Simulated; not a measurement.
Q: FeTe2 in space group Pnnm (No. 58; Fe on 2a, Te on 4g) is relaxed with PBEsol in a plane-wave PAW code. What lattice parameters of the conventional cell result?

A: a = 5.171 Å, b = 6.161 Å, c = 3.836 Å.

Q: Give the free coordinates with the occupied sites.

A: In one choice of origin and axes:

```json
[
 {"atom": "Fe", "site": "2a", "symmetry": "..2/m", "x": "0.0000", "y": "0.0000", "z": "0.0000"},
 {"atom": "Te", "site": "4g", "symmetry": "..m", "x": "0.2282", "y": "0.3606", "z": "0.0000"}
]
```

Q: Is it a metal or does it have a gap at this level?

A: A gap of 0.02 eV, indirect.

The first step of the workflow began from a Materials Project structure, measured or hypothetical; the Crystallography Open Database files this formula in space group No. 58, but the cells were not matched. Its standing as an ambient phase is unchecked. The PBEsol relaxation kept the symmetry of its start; its stability against distortions is not shown here. No spin polarisation was allowed. Scalar-relativistic: spin–orbit coupling is off unless named, which matters more the heavier the elements.

Potentials: the later of the program's two PAW sets.
